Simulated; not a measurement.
Bi (A7 (α-As type), R-3m) at seven volumes, PBEsol in a plane-wave PAW code, shape and atoms relaxed at each. One row is withheld.

```tsv
V (Å³/atom)	P (GPa)
31.334	4.82
32.367	2.87
33.400	1.28
34.433	0.00
35.466	?
36.499	-1.79
37.532	-2.34
```

Question: Fit the shown pressures and predict the withheld one.

Answer: Third-order Birch–Murnaghan: P = (3/2)B₀(x^(7/2) − x^(5/2))[1 + (3/4)(B′ − 4)(x − 1)] with x = (V₀/V)^(2/3). Least squares on the six rows gives V₀ = 34.444 Å³/atom, B₀ = 37.10 GPa, B′ = 6.85. At V = 35.466, x = 0.9807 and P = -0.98 GPa. The run itself gave -1.02 GPa.

The PBEsol relaxation kept the symmetry of its start. Spin–orbit coupling is left out wherever it is not named.

Potentials: the earlier of the program's two PAW sets. The files were generated under PBE; for other functionals the program regenerates the frozen cores, and for LDA and PBEsol the local potential too.
